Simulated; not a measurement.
A run. Input:

Input:
```yaml
crystal:
  lattice:
    - [-1.5843282482, 1.5843282482, 1.5843282482]
    - [1.5843282482, -1.5843282482, 1.5843282482]
    - [1.5843282482, 1.5843282482, -1.5843282482]
  atoms:
    - { symbol: W, position: [0.0, 0.0, 0.0] }
kpoints:
  mp_grid: { grid: [18, 18, 18] }
hamiltonian:
  xc: r2scan
  pseudopotentials: { kind: paw }
scf:
  occupations: { method: gaussian, width: 0.1 }
relax:
  f_tol: 0.01
  max_steps: 60
  cell: { stress_tol: 0.015 }
output: { eigenvalues: true }
```

Output (shortened):

```
Pseudopotential: W, paw, valence charge 14
Functional definition: r2SCAN
Crystal: 1 atoms, lattice volume = 15.907 Å³
Basis set: ecut = 500 eV, 381 PW (Γ), exchange–correlation on 96×96×96 points (64 copies of the dense FFT grid, shifted against one another)
Bands: 11, of which v1, the nominal top of the filled ones, is band 7 counted from 1 (6 counted from 0)
Symmetry: 48 space group operations
Space group: Im-3m (ITA 229), of the structure as read, at distance tolerance 2.5e-5 Å
k-points: 195 of 5832
SCF iter   1: F=—  HF=-10397.277666 eV  |F-HF|=—  |Δ(HF+E_count)|=         —  Δρ=6.43e-3  dr2=2.26e-3  dr2_τ=5.20e-2  ethr=1.77e-3  ⟨swp⟩=5.0  Hψ=12600  notcnv=0
preconditioner: auto → none
SCF iter   2: F=—  HF=-10397.294128 eV  |F-HF|=—  |Δ(HF+E_count)|=   1.65e-2  Δρ=3.66e-3  dr2=4.71e-4  dr2_τ=1.15e-4  ethr=1.62e-5  ⟨swp⟩=2.7  Hψ=5057  notcnv=0
SCF iter   3: F=—  HF=-10397.294716 eV  |F-HF|=—  |Δ(HF+E_count)|=   5.89e-4  Δρ=8.46e-4  dr2=2.61e-5  dr2_τ=1.40e-5  ethr=3.36e-6  ⟨swp⟩=2.5  Hψ=3086  notcnv=0
SCF iter   4: F=—  HF=-10397.294741 eV  |F-HF|=—  |Δ(HF+E_count)|=   2.51e-5  Δρ=3.50e-5  dr2=6.12e-8  dr2_τ=7.60e-8  ethr=1.86e-7  ⟨swp⟩=2.7  Hψ=3274  notcnv=0
iter 5 did not close the SCF: its close was put off for the readings that it lacked (scf_convergence_deferred on its scf_iter line)
SCF iter   5: F=-10397.294741 eV  HF=-10397.294741 eV  |F-HF|=7.30e-9  |Δ(HF+E_count)|=   1.91e-8  Δρ=1.17e-5  dr2=6.28e-9  dr2_τ=3.93e-9  ethr=4.37e-10  ⟨swp⟩=2.0  Hψ=3497  notcnv=0
SCF iter   6: F=-10397.294741 eV  HF=-10397.294741 eV  |F-HF|=3.47e-10  |Δ(HF+E_count)|=   8.50e-9  Δρ=2.94e-6  dr2=4.26e-10  dr2_τ=1.50e-10  ethr=4.48e-11  ⟨swp⟩=2.1  Hψ=7176  notcnv=0
SCF 1 converged in 6 iterations: F = -10397.294741 eV  dr2 = 4.26e-10
relax step   1: F+E_penalty+E_count = -10397.29474122 eV  Δ(F+E_penalty+E_count) = +0.000e0 eV  max|allowed force component| = 0.000e0 eV/Å  Δτ_max = 0.0000 Å  P = -0.083 GPa  Ω = 15.907 Å³  (6 SCF iters, dr2 threshold 1.00e-7 eV, accepted)
Crystal: 1 atoms, lattice volume = 15.891 Å³
iter 1 solved again at ethr=1.41e-9 eV; its pass at ethr=3.10e-3 eV (dr2=1.97e-7 eV) is discarded
SCF iter   1: F=—  HF=-10397.294722 eV  |F-HF|=—  |Δ(HF+E_count)|=         —  Δρ=3.44e-5  dr2=8.41e-8  dr2_τ=2.01e-5  ethr=1.41e-9  ⟨swp⟩=2.3  Hψ=14750  notcnv=0
preconditioner: auto → none
SCF iter   2: F=—  HF=-10397.294742 eV  |F-HF|=—  |Δ(HF+E_count)|=   1.98e-5  Δρ=2.59e-5  dr2=3.04e-8  dr2_τ=1.21e-8  ethr=6.00e-10  ⟨swp⟩=3.1  Hψ=3927  notcnv=0
SCF iter   3: F=-10397.294742 eV  HF=-10397.294742 eV  |F-HF|=1.42e-8  |Δ(HF+E_count)|=   6.65e-8  Δρ=1.29e-5  dr2=7.42e-9  dr2_τ=2.60e-9  ethr=1.24e-10  ⟨swp⟩=5.7  Hψ=9395  notcnv=0
SCF 2 converged in 3 iterations: F = -10397.294742 eV  dr2 = 7.42e-9
relax step   2: F+E_penalty+E_count = -10397.29474216 eV  Δ(F+E_penalty+E_count) = -9.433e-7 eV  max|allowed force component| = 0.000e0 eV/Å  Δτ_max = 0.0000 Å  P = +0.236 GPa  Ω = 15.891 Å³  energy of the carried Pulay correction = +8.459e-6 eV  (3 SCF …
Crystal: 1 atoms, lattice volume = 15.903 Å³
iter 1 solved again at ethr=8.33e-10 eV; its pass at ethr=3.10e-3 eV (dr2=1.17e-7 eV) is discarded
SCF iter   1: F=—  HF=-10397.294734 eV  |F-HF|=—  |Δ(HF+E_count)|=         —  Δρ=2.29e-5  dr2=5.27e-8  dr2_τ=1.08e-5  ethr=8.33e-10  ⟨swp⟩=2.3  Hψ=14773  notcnv=0
preconditioner: auto → none
SCF iter   2: F=—  HF=-10397.294744 eV  |F-HF|=—  |Δ(HF+E_count)|=   1.04e-5  Δρ=1.17e-5  dr2=6.16e-9  dr2_τ=4.38e-9  ethr=3.76e-10  ⟨swp⟩=3.0  Hψ=3868  notcnv=0
SCF iter   3: F=—  HF=-10397.294744 eV  |F-HF|=—  |Δ(HF+E_count)|=   1.59e-8  Δρ=6.67e-6  dr2=1.96e-9  dr2_τ=6.35e-10  ethr=4.40e-11  ⟨swp⟩=3.0  Hψ=3617  notcnv=0
SCF iter   4: F=—  HF=-10397.294745 eV  |F-HF|=—  |Δ(HF+E_count)|=   4.24e-9  Δρ=4.66e-7  dr2=1.28e-11  dr2_τ=1.70e-11  ethr=1.40e-11  ⟨swp⟩=2.0  Hψ=3476  notcnv=0
SCF iter   5: F=—  HF=-10397.294745 eV  |F-HF|=—  |Δ(HF+E_count)|=  1.46e-11  Δρ=1.58e-7  dr2=1.74e-12  dr2_τ=1.68e-13  ethr=1.00e-12  ⟨swp⟩=5.8  Hψ=7941  notcnv=0
SCF iter   6: F=-10397.294745 eV  HF=-10397.294745 eV  |F-HF|=0.00e0  |Δ(HF+E_count)|=  1.82e-12  Δρ=4.02e-8  dr2=1.08e-13  dr2_τ=3.28e-14  ethr=1.00e-12  ⟨swp⟩=4.9  Hψ=7229  notcnv=0
SCF 3 converged in 6 iterations: F = -10397.294745 eV  dr2 = 1.08e-13
relax step   3: F+E_penalty+E_count = -10397.29474450 eV  Δ(F+E_penalty+E_count) = -3.281e-6 eV  max|allowed force component| = 0.000e0 eV/Å  Δτ_max = 0.0000 Å  P =  0.000 GPa  Ω = 15.903 Å³  energy of the carried Pulay correction = +2.204e-6 eV  (6 SCF iters, accepted)
Crystal: 1 atoms, lattice volume = 15.903 Å³
iter 1 solved again at ethr=1.61e-8 eV; its pass at ethr=3.10e-3 eV (dr2=2.25e-6 eV) is discarded
SCF iter   1: F=—  HF=-10397.294744 eV  |F-HF|=—  |Δ(HF+E_count)|=         —  Δρ=1.11e-7  dr2=6.81e-13  dr2_τ=2.41e-12  ethr=1.61e-8  ⟨swp⟩=3.3  Hψ=18392  notcnv=0
preconditioner: auto → none
SCF iter   2: F=—  HF=-10397.294745 eV  |F-HF|=—  |Δ(HF+E_count)|=   6.73e-7  Δρ=7.62e-8  dr2=5.31e-13  dr2_τ=2.99e-12  ethr=1.00e-12  ⟨swp⟩=3.9  Hψ=12372  notcnv=0
SCF iter   3: F=-10397.294745 eV  HF=-10397.294745 eV  |F-HF|=5.46e-12  |Δ(HF+E_count)|=  1.82e-12  Δρ=5.20e-8  dr2=2.34e-13  dr2_τ=5.08e-13  ethr=1.00e-12  ⟨swp⟩=4.0  Hψ=6237  notcnv=0
SCF 4 converged in 3 iterations: F = -10397.294745 eV  dr2 = 2.34e-13
relax step   4: F+E_penalty+E_count = -10397.29474450 eV  Δ(F+E_penalty+E_count) = -7.276e-12 eV  max|allowed force component| = 0.000e0 eV/Å  Δτ_max = 0.0000 Å  P =  0.000 GPa  Ω = 15.903 Å³  stress off target by 3.92e-4 GPa  SCF on the basis re-selected at …
basis re-selected at this cell: Δ(F+E_penalty+E_count) = -7.276e-12 eV, ΔP =  0.000 GPa vs the last step
SCF converged after 3 iterations
Stability not checked: this state was not tested for a lower state beside it, because too few of the mixer's solves of this state at the end of the SCF gave a …
Free energy (F): -10397.294745 eV
Harris-Foulkes:  -10397.294745 eV  (|F-HF|=5.46e-12)
Internal energy: -10397.291209 eV  (E = F + TS)
E sigma→0 (E₀):  -10397.292977 eV
Entropy (-TS):   -0.003535 eV (-3.535 meV/atom)
Fermi energy:    22.379477 eV
--- Per-component energies (eV) ---
  E_band       = -97.010339
  E_kinetic    = 450.791295
  E_local      = -601.643230  (includes V_loc(G=0)·N_el)
  E_nonlocal   = 1.004074
  E_hartree    = 216.305241
  E_xc         = -249.146435
  E_vxc        = -260.029151  (∫ρ·V_xc dr)
  E_paw        = -8593.136527  (= ΣΔE_a)
  E_vpaw       = -133.156200  (= ΣTr[D̂ρ^β])
  E_aug_tail   = -0.000056  (compensation charges beyond the density's cutoff)
  E_vtau       = 13.412456  (kinetic-family band-sum trace: ∫τ·v_τ [+ j·A + Jᵃ·Aᵃ] dr)
  E_ewald      = -1620.877621
  E_core_change = -0.587949  (= ΣΔE_core)
  E_smearing   = -0.003535  (= −TS)
  E_closure    = 0.000000  (closes the sum)
  Σ components = -10397.294745   (vs F -10397.294745, Δ=0.00e0)
  [band-id]    e_kinetic+e_local+e_nonlocal+2·e_hartree+e_vxc+e_vpaw+e_augmentation_tail+e_vtau = -97.010333   (vs E_band -97.010339, Δ=6.62e-6)
--- Forces (eV/Å), atoms counted from 1 ---
  atom   1  W      0.00000000     0.00000000     0.00000000
  max |Σ_I F_I| component: 0.0 eV/Å
--- Stress (GPa, compression-positive) ---
       -0.000392       0.000000       0.000000
        0.000000      -0.000392       0.000000
        0.000000       0.000000      -0.000392
  P = ⅓ Tr σ = -0.0004 GPa (-0.004 kbar)
--- Band table (eV; the first three rows and the last of 195) ---
  k-point 0: bands = ["-53.6447", "-16.5560", "-16.5560", "-16.5560", "12.2875", "21.1007", "21.1007", "21.1007", "24.9280", "24.9280", "37.5359"]
  k-point 1: bands = ["-53.6403", "-16.6005", "-16.5697", "-16.5562", "12.4437", "21.0051", "21.0791", "21.2507", "24.7708", "24.9279", "37.6683"]
  k-point 2: bands = ["-53.6277", "-16.7272", "-16.6092", "-16.5568", "12.8952", "20.7406", "20.9874", "21.6955", "24.4310", "24.9354", "37.9988"]
  k-point 194: bands = ["-53.3895", "-17.5057", "-17.5057", "-17.5057", "16.3956", "16.3956", "27.6896", "27.6896", "27.6896", "30.9224", "30.9224"]
--- Relaxed structure (3 steps of the walk, 2 accepted, 1 SCFs on fresh bases) ---
  F+E_penalty+E_count = -10397.29474450 eV   max|allowed force component| = 0.000e0 eV/Å   (the final SCF, on the basis selected at the relaxed cell)
  cell:  # Å, volume = 15.9031 Å³
    - [-1.584191101104375, 1.584191101104375, 1.584191101104375]
    - [1.584191101104375, -1.584191101104375, 1.584191101104375]
    - [1.584191101104375, 1.584191101104375, -1.584191101104375]
  atoms:
    - { symbol: W, position: [0.0, 0.0, 0.0] }
```

Cost: around 15 core-seconds (rough) on shared cores.

The cell was relaxed with r²SCAN under the symmetry of its start. The run is not spin-polarised. Spin–orbit coupling is left out wherever it is not named.

Potentials: the later of the program's two PAW sets.

The program is a plane-wave DFT code.
